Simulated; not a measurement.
Starting cell, NbN (rock salt):

```yaml
crystal:
  lattice:
    - [0.00000, 2.21059, 2.21059]
    - [2.21059, 0.00000, 2.21059]
    - [2.21059, 2.21059, 0.00000]
  atoms:
    - { symbol: N, position: [0.00000, 0.00000, 0.00000] }
    - { symbol: Nb, position: [0.50000, 0.50000, 0.50000] }
```

In each cell atom 2 (Nb, nearest neighbour N at 2.211 Å; its periodic images, 3.1 Å or more away, move with it) moves by s·(0.707, 0.707, 0.000) (along Cartesian [110]), the rest being held.

Method: PBE (plane waves to 420 eV, PAW, scalar-relativistic). k mesh 15×15×15 (Γ-centred), Fermi-Dirac smearing 0.05 eV. The energy includes the smearing's −TS. Stress and pressure are positive under compression. With partly filled bands, energies and forces of such displacements shift with the k mesh and the smearing. F∥ is the force on the atom along that direction. NbN is run without spin polarisation. NbN was relaxed with its symmetry unable to fall. The PAW data are the program's earlier set. This is a high-temperature form of NbN. The zero of ΔE is the undisplaced structure.

| s (Å) | F∥ (eV/Å) | P (GPa) | ΔE (meV/cell) |
|---|---|---|---|
| -0.660 | 6.943 | 58.0 | [?] |
| -0.528 | [?] | [?] | 1244 |
| -0.396 | 3.690 | 22.1 | 663 |
| -0.264 | 2.261 | 10.0 | 272 |
| -0.132 | 0.968 | 2.5 | 60 |
| 0.000 | 0.000 | 0.0 | 0 |
| 0.132 | -0.968 | 2.5 | 60 |
| 0.264 | -2.261 | 10.0 | 272 |
| 0.396 | -3.690 | 22.1 | 663 |
| 0.528 | [?] | [?] | 1244 |
| 0.660 | -6.943 | 58.0 | [?] |

Task: Some entries are withheld; supply them.

Result: 
- -0.660, ΔE (meV/cell): 2023
- -0.528, F∥ (eV/Å): 4.994
- -0.528, P (GPa): 38.3
- 0.528, F∥ (eV/Å): -4.994
- 0.528, P (GPa): 38.3
- 0.660, ΔE (meV/cell): 2023

(A displaced cell: forces are minus the slopes of the energy, force constants its curvatures, and phonons follow from these.)
